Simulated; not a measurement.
# CaO, first-principles data

CaO:
Space group F-43m (No. 216); a = b = c = 5.2434 Å, α = β = γ = 90.00°

| atom | site | symmetry | x | y | z |
|---|---|---|---|---|---|
| Ca | 4a | -43m | 0.0000 | 0.0000 | 0.0000 |
| O | 4d | -43m | 0.7500 | 0.7500 | 0.7500 |
(The calculation used a cell of 2 atoms; values per cell refer to that cell.)

Space group F-43m (No. 216), zinc blende; conventional cell a = b = c = 5.2434 Å, α = β = γ = 90.00°.

Method: PBE (plane waves, PAW). The cell and atoms are relaxed at this level. Other levels are named where they apply.

**Cell and energy**

```
Item                                                           Value
-----------------------------------------------------  -------------
Volume per atom                                             18.02 Å³
Density                                                   2.58 g/cm³
Formation energy from the elements (no fitted shifts)  -2.75 eV/atom
```

**Electronic structure**

```
Property                                               Result
----------------------------------------  -------------------
Band gap                                   3.28 eV (indirect)
Valence-band maximum                                     at W
Conduction-band minimum                                  at Γ
Smallest direct gap on the standard path              3.87 eV
Electron effective mass                   0.43 mₑ (isotropic)
```

**Mechanics**

```
Item                                   Value
----------------------------------  --------
Bulk modulus (Birch–Murnaghan fit)  75.8 GPa
Pressure derivative B′                   4.1
```

The start of the workflow was typed in or built on a structure type; neither database checked (COD, Materials Project) lists it. It is not the phase usual at ambient conditions (space group No. 225). The PBE relaxation kept the symmetry of its start; whether a distortion lowers the energy is not shown. The references are the lowest solids computed at this level, not always the standard phases (solids in place of the gases).

Potentials: the earlier of the program's two PAW sets.
